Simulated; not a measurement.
Starting cell, As (A7 type, space group R-3m):

```yaml
crystal:
  lattice:
    - [1.89173, 1.09219, 3.36977]
    - [-1.89173, 1.09219, 3.36977]
    - [0.00000, -2.18438, 3.36977]
  atoms:
    - { symbol: As, position: [0.23028, 0.23028, 0.23028] }
    - { symbol: As, position: [0.76972, 0.76972, 0.76972] }
```

In this cell atom 2 (As, nearest neighbour As at 2.535 Å; its periodic images, 3.78 Å or more away, move with it) is moved by s along Cartesian z, unit vector (0.000, 0.000, 1.000); all other atoms and the cell stay fixed.

Method: PBE-D3(BJ) (plane waves to 420 eV, PAW, scalar-relativistic). k mesh 9×9×9 (Γ-centred), Fermi-Dirac smearing 0.05 eV. With partly filled bands, energies and forces of such displacements shift with the k mesh and the smearing. F∥ is the force on the atom along that direction. As was relaxed with its symmetry unable to fall, on an 11×11×11 k mesh, so the force at s = 0 need not vanish on the mesh used here.

```
s (Å)    F∥ (eV/Å)
------  ----------
-0.250       0.920
-0.200       0.942
-0.150       0.859
-0.100       0.666
-0.050  (withheld)
0.000   (withheld)
0.050       -0.399
0.100       -0.841
0.150       -1.295
0.200       -1.751
0.250       -2.195
```

Q: What belongs in the gaps?

A: 
- -0.050, F∥ (eV/Å): 0.385
- 0.000, F∥ (eV/Å): 0.017

(A displaced cell: forces are minus the slopes of the energy, force constants its curvatures, and phonons follow from these.)
